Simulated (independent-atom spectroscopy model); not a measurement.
# Rh₃Pb₂S₂: microprobe k-ratios

Material: Rh₃Pb₂S₂, density 9.786 g/cm³ (from a DFT-relaxed cell). k-ratios are calculated against notional pure-element standards by Monte Carlo with 8000 tracks; absorption is included, secondary fluorescence is not, and H to Be give no line.

Input settings:

```yaml
task: "epma"
elements: ["Rh", "Pb", "S"]
counts: [3, 2, 2]
density: 9.786   # g/cm^3
beam_energy: 15.0   # keV
take_off_angle: 40   # deg
```

Beam 15 keV at normal incidence, take-off angle 40°.

```tsv
line	mass share (%)	k-ratio	k / mass fraction	escaping fraction	mean depth (nm)
Rh Lα	39.2	0.327	0.83	0.68	170
Pb Mα	52.6	0.490	0.93	0.81	180
S Kα	8.1	0.0908	1.11	0.80	180
```

Run: 0.61 s of CPU time on 1 thread of Intel(R) Xeon(R) Processor @ 2.60GHz (shared host), peak memory 0.87 GiB. The time includes the standards where they had not yet been cached.
